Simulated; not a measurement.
Relaxed structure of CHF3 on the (110) surface of SiC, its top face closed with H, its bottom face closed with H, one molecule per 53.5 Å² (the molecule's atoms stand last):

```
CELL_PARAMETERS angstrom
6.15000 0.00000 0.00000
0.00000 8.69741 0.00000
0.00000 0.00000 26.86441
ATOMIC_POSITIONS crystal
Si 0.25000 0.75000 0.34156
Si 0.25000 0.25000 0.34156
Si 0.75000 0.75000 0.34156
Si 0.75000 0.25000 0.34156
C 0.50000 0.12500 0.34156
C 0.50000 0.62500 0.34156
C 0.00000 0.12500 0.34156
C 0.00000 0.62500 0.34156
Si 0.50000 0.50000 0.39879
Si 0.50000 0.00000 0.39879
Si 0.00000 0.50000 0.39879
Si 0.00000 0.00000 0.39879
C 0.75000 0.87500 0.39879
C 0.75000 0.37500 0.39879
C 0.25000 0.87500 0.39879
C 0.25000 0.37500 0.39879
Si 0.75002 0.24974 0.45599
Si 0.75004 0.74963 0.45599
Si 0.25001 0.24973 0.45598
Si 0.25005 0.74957 0.45588
C 0.00003 0.62521 0.45611
C 0.00004 0.12514 0.45616
C 0.50004 0.62520 0.45611
C 0.50000 0.12515 0.45612
Si 0.00004 0.99876 0.51293
Si 0.99997 0.49950 0.51313
Si 0.50017 0.99886 0.51288
Si 0.50006 0.49950 0.51313
C 0.25002 0.37781 0.51236
C 0.25015 0.87748 0.51236
C 0.75001 0.37772 0.51239
C 0.75006 0.87760 0.51253
H 0.25000 0.84778 0.29551
H 0.24999 0.34782 0.29552
H 0.75000 0.84785 0.29552
H 0.75001 0.34781 0.29552
H 0.49999 0.05277 0.30794
H 0.49999 0.55284 0.30792
H 0.00001 0.05273 0.30794
H 0.00001 0.55284 0.30792
H 0.00094 0.09655 0.55916
H 0.00000 0.59691 0.55920
H 0.49946 0.09721 0.55896
H 0.50000 0.59692 0.55921
H 0.24999 0.30548 0.54604
H 0.24997 0.80353 0.54565
H 0.75005 0.30537 0.54608
H 0.74982 0.80553 0.54628
F 0.45425 0.84760 0.63941
C 0.26808 0.92456 0.64950
F 0.26720 0.96207 0.69813
F 0.09878 0.82900 0.64058
H 0.25580 0.02771 0.62602
```

Method: DFT PBE+D3(BJ), scalar-relativistic, plane waves, PAW. Settings: cutoff 420 eV, Γ-centred mesh 3×2×1 on the computed 53-atom cell, Gaussian smearing of 0.05 eV; no spin polarisation. A dipole correction removes the field between periodic images along c.

The slab and the molecular layer are also computed alone at these places.

Task: How does the adsorption energy per molecule split into interaction and deformation?

Result: E_ads = -0.187 eV: interaction of the rigid parts -0.191 eV, deformation of the slab +0.004 eV, deformation of the molecule with its lateral interactions -0.001 eV.

Task: How much charge moves across the plane at z = 15.92 Å, midway between slab and molecule?

Result: No net charge (under 0.01 e); half the integral of |Δρ| is 0.07 e.

Task: How does the density difference (whole less rigid parts, positive where electrons gather), summed over the plane, run along c?

Result:
```csv
z (Å),Δρ (e/Å)
5.97,0.000
6.12,0.000
6.42,0.000
6.57,0.000
6.87,0.000
7.01,0.000
7.31,0.000
7.46,0.000
7.76,0.000
7.91,0.000
8.21,0.000
8.36,0.000
8.66,0.000
8.81,0.000
9.10,0.000
9.25,0.000
9.55,0.000
9.70,0.000
10.00,0.000
10.15,0.000
10.45,0.000
10.60,0.000
10.90,0.000
11.04,0.000
11.19,0.000
11.49,0.000
11.64,0.000
11.94,0.000
12.09,0.000
12.39,0.000
12.54,0.000
12.84,0.000
12.98,0.001
13.28,0.001
13.43,0.000
13.73,-0.001
13.88,0.001
14.18,0.003
14.33,0.002
14.63,-0.003
14.78,-0.004
15.07,-0.002
15.22,0.000
15.52,0.002
15.67,0.003
15.97,0.003
16.12,0.003
16.27,0.002
16.57,-0.002
16.72,-0.004
17.01,0.000
17.16,0.006
17.46,-0.001
17.61,-0.004
17.91,-0.004
18.06,-0.003
18.36,-0.001
18.51,0.000
18.81,0.000
18.95,0.000
19.25,0.001
19.40,0.001
19.70,0.000
19.85,0.000
20.15,0.000
20.30,0.000
20.60,0.000
20.75,0.000
21.04,0.000
21.19,0.000
```

Wall times, where recorded: PBE+D3(BJ) cell relaxation (2 atoms), 2.2 s on 2 threads; PBE+D3(BJ) single point (3 runs, 5 to 53 atoms), 4 to 43 s each on 4 threads; PBE+D3(BJ) relaxation (4 runs, 5 to 53 atoms), 15 s to 11 min each on 4 threads. They ran on various Arm Neoverse and Intel Xeon processors. Launch command of the longest: `dft run input.yaml --threads 4 --pin off --max-ram 10240MiB --backend cpu --events-out ev --progress --plain --runs-dir out`. Each time covers all that its run computed. The hosts were shared, and the program was a development build.
